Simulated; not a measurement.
**LuInO3 (cubic perovskite) under strain**

LuInO3 (cubic perovskite), relaxed with r2SCAN. Space group Pm-3m (No. 221), cubic; conventional cell a = 4.068 Å, 13.46 Å³ an atom. Lu is surrounded by 12 O at 2.88 Å; In is surrounded by 6 O at 2.03 Å; O is surrounded by 2 In at 2.03 Å and 4 Lu at 2.88 Å.

The axes x, y and z are those of this cell:
```
CELL_PARAMETERS angstrom
4.06765 0.00000 0.00000
0.00000 4.06765 0.00000
0.00000 0.00000 4.06765
ATOMIC_POSITIONS crystal
Lu 0.00000 0.00000 0.00000
In 0.50000 0.50000 0.50000
O 0.50000 0.50000 0.00000
O 0.50000 0.00000 0.50000
O 0.00000 0.50000 0.50000
```

Unstrained: PBE gives an indirect gap of 0.806 eV, from R to Γ; the least direct gap is 2.525 eV at Γ. r2SCAN gives an indirect gap of 1.441 eV, from R to Γ; the least direct gap is 3.131 eV at R. The HSE06 gap is indirect, 2.167 eV (R to Γ), below the direct gap of 3.938 eV at Γ. Meshes: PBE 6×6×6, r2SCAN 6×6×6, HSE06 4×4×4. Strains are changes of length per length, and xy shears are angles. After each strain the atoms were relaxed again with r2SCAN within the symmetry that the strain leaves, so tilts or polar shifts that break it weren't tested; points keep the names that they have in the unstrained zone. Note: simulated data, non-magnetic, for a generated structure that need not be the stable one.

Changes of the least gap in eV (an overlap counts as a negative gap):
```json
{"strain": "epitaxial +5.0 % in the xy plane, free normal strain -2.21 %", "volume change (%)": "+7.8", "space group": "P4/mmm", "PBE": "-0.470", "r2SCAN": "-0.530", "HSE06": "-0.583", "energy rise, r2SCAN (meV/atom)": "68.6"}
{"strain": "isotropic -0.5 % on every length", "volume change (%)": "-1.5", "space group": "Pm-3m", "PBE": "+0.023", "r2SCAN": "+0.026", "HSE06": "+0.037", "energy rise, r2SCAN (meV/atom)": "1.7"}
{"strain": "uniaxial +5.0 % along x", "volume change (%)": "+5.0", "space group": "P4/mmm", "PBE": "-0.333", "r2SCAN": "-0.368", "HSE06": "-0.406", "energy rise, r2SCAN (meV/atom)": "30.4"}
{"strain": "xy shear, engineering strain (angle) +4.0 %", "volume change (%)": "0.0", "space group": "Cmmm", "PBE": "-0.013", "r2SCAN": "-0.014", "HSE06": "-0.012", "energy rise, r2SCAN (meV/atom)": "2.6"}
```

Epitaxial +5.0 % in the xy plane, free normal strain -2.21 %. HSE06: the gap goes from 2.167 to 1.584 eV (-0.583 eV). Stress change with r2SCAN, compression positive: xx -14.71, yy -14.71, zz -0.02 GPa.

Isotropic -0.5 % on every length. HSE06: the gap goes from 2.167 to 2.204 eV (+0.037 eV). Stress change with r2SCAN, compression positive: xx +2.66, yy +2.66, zz +2.66 GPa. For HSE06, dE_g/d ln V = -2.5 eV over this step.

Uniaxial +5.0 % along x, other directions held. HSE06: the gap goes from 2.167 to 1.761 eV (-0.406 eV). Stress change with r2SCAN, compression positive: xx -13.37, yy -3.76, zz -3.76 GPa.

Xy shear, engineering strain (angle) +4.0 %. HSE06: the gap goes from 2.167 to 2.155 eV (-0.012 eV). Stress change with r2SCAN, compression positive: xx +0.04, yy +0.04, zz +0.08, xy -1.55 GPa.

No spin-orbit coupling is included; it can move band edges with weight on the heavy atoms by tenths of an eV.

The meshes of the hybrids are coarse, so their gaps aren't converged to the digits shown.

Wall-clock times with 5 atoms in the input: PBE single point (5 runs), 2.2 to 5.7 s each; r2SCAN single point (5 runs), 4.6 to 12 s each; HSE06 single point (5 runs), 55 to 79 s each. They ran on 2 threads (processor not recorded). Launch command: `dft run input.yaml --threads 2 --pin off --max-ram 2211MiB --backend cpu --events-out ev --progress --plain --runs-dir out`. This isn't a like-for-like benchmark. The program was a development build.
